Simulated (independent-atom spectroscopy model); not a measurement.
**X-ray reflectivity of IrO₂ / ZrO₂ / Ga₂O₃ / Nb / GaN**

Simulated: specular X-ray reflectivity by Parratt recursion with Névot-Croce roughness and Henke factors; no beam divergence or background; θ is the grazing angle of incidence, not 2θ. Photon energy 10000 eV; layers from the top.

```
layer  density (g/cm³)  thickness (nm)  roughness of its top (nm)
 IrO₂            11.04            2.41                        0.8
 ZrO₂             5.17            3.36                        0.8
Ga₂O₃             5.01            3.56                       0.67
   Nb             7.35            5.84                       0.44
  GaN             6.15       substrate                       0.54
```

(θ (°), log₁₀ R): (0.100, -0.02), (0.150, -0.03), (0.200, -0.04), (0.250, -0.08), (0.300, -0.90), (0.350, -1.29), (0.400, -1.02), (0.450, -1.18), (0.500, -1.58), (0.550, -2.06), (0.600, -2.24), (0.650, -2.31), (0.700, -2.47), (0.750, -2.58), (0.800, -2.60), (0.850, -2.70), (0.900, -2.97), (0.950, -3.49), (1.000, -4.14), (1.050, -3.93), (1.100, -3.80), (1.150, -3.93), (1.200, -4.23), (1.250, -4.58), (1.300, -4.89), (1.350, -5.38), (1.400, -6.03), (1.450, -5.36), (1.500, -5.06), (1.550, -5.07), (1.600, -5.32), (1.650, -5.78), (1.700, -6.26), (1.750, -6.28), (1.800, -6.25), (1.850, -6.28), (1.900, -6.26), (1.950, -6.27), (2.000, -6.37), (2.050, -6.57), (2.100, -6.72), (2.150, -6.70), (2.200, -6.67), (2.250, -6.74), (2.300, -6.92), (2.350, -7.17), (2.400, -7.45), (2.450, -7.66), (2.500, -7.74), (2.550, -7.72)

The reflectivity stays below one half from 0.3° on. Away from its ends the grid shows 5 minima deeper than 0.02 in log₁₀ R, and log₁₀ R is -7.7 at 2.55°.
